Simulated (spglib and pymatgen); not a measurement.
**P₂O₅: a form to analyse**

Space group Fdd2 (No. 43); a = 8.1282 Å, b = 16.3028 Å, c = 5.2384 Å, α = β = γ = 90.00°

| atom | site | symmetry | x | y | z |
|---|---|---|---|---|---|
| P | 16b | 1 | 0.1684 | 0.1751 | 0.6454 |
| O | 16b | 1 | 0.3343 | 0.0551 | 0.1306 |
| O | 8a | ..2 | 0.0000 | 0.0000 | 0.2502 |
| O | 16b | 1 | 0.0679 | 0.1367 | 0.4209 |

Treat the ions as point charges P +5, O -2: what are the Madelung potentials and the lattice sum per formula unit?

Ewald energy -449.05 eV per P2O5 (-43327 kJ/mol). Potentials: P (16b) -56.91 V, O (16b at 0.334, 0.055, 0.131) 28.86 V, O (8a) 34.78 V, O (16b at 0.068, 0.137, 0.421) 35.99 V (zero of potential: the cell average). This is the point-charge term alone, without repulsion, polarisation or covalency.

Structure: Materials Project mp-2452, relaxed with DFT. By spglib and pymatgen, symprec 0.01 Å.
